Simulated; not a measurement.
Question: RuSe2 in space group Pa-3 (No. 205; Ru on 4a, Se on 8c) is relaxed with PBE in a plane-wave PAW code. What lattice parameters of the conventional cell result?

Answer: a = 5.998 Å.

Question: Give the free coordinates with the occupied sites.

Answer: In one choice of origin and axes:

```tsv
atom	site	symmetry	x	y	z
Ru	4a	.-3.	0.0000	0.0000	0.0000
Se	8c	.3.	0.3791	0.3791	0.3791
```

Question: Is it a metal or does it have a gap at this level?

Answer: A gap of 0.26 eV, indirect.

The workflow started from a Materials Project entry (that database holds measured and hypothetical structures alike); the Crystallography Open Database files this formula in space group No. 205, but the cells were not matched. Whether it is the stable phase at ambient conditions was not checked. The cell was relaxed with PBE under the symmetry of its start; its stability against distortions is not shown here. The run is not spin-polarised. Scalar-relativistic: spin–orbit coupling is off unless named, which matters more the heavier the elements.

Potentials: the later of the program's two PAW sets.
